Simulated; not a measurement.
SiO$_{2}$:
```
CELL_PARAMETERS angstrom
      5.03058     0.00000     0.00000
      0.00000     5.03058     0.00000
      0.00000     0.00000     7.01384
ATOMIC_POSITIONS crystal
  Si 0.29770 0.29770 0.00000
  Si 0.79770 0.20230 0.75000
  Si 0.20230 0.79770 0.25000
  Si 0.70230 0.70230 0.50000
  O  0.23973 0.10114 0.17794
  O  0.73973 0.39886 0.57206
  O  0.26027 0.60114 0.07206
  O  0.76027 0.89886 0.67794
  O  0.89886 0.76027 0.32206
  O  0.39886 0.73973 0.42794
  O  0.60114 0.26027 0.92794
  O  0.10114 0.23973 0.82206
```

Tensor components refer to the Cartesian frame of this cell.

Problem. Give the high-frequency dielectric tensor and the Born effective charge tensors of the independent atoms from DFPT, DFT-PBEsol with PAW potentials.

Solution. 
ε∞:
```
2.28  0.00  0.00
0.00  2.28  0.00
0.00  0.00  2.26
```
Z* of atom 1 (Si), rows: field, columns: displacement, in e:
```
 3.35   0.02   0.20
 0.02   3.35  -0.20
-0.35   0.35   3.31
```
Z* of atom 5 (O), rows: field, columns: displacement, in e:
```
-1.02  -0.15   0.07
-0.22  -2.33   0.85
 0.21   0.85  -1.65
```

Space group P4_12_12. Symmetry was held in the PBEsol relaxation; of distortions, only those at the zone centre were tested.

Potentials: the later of the program's two PAW sets.
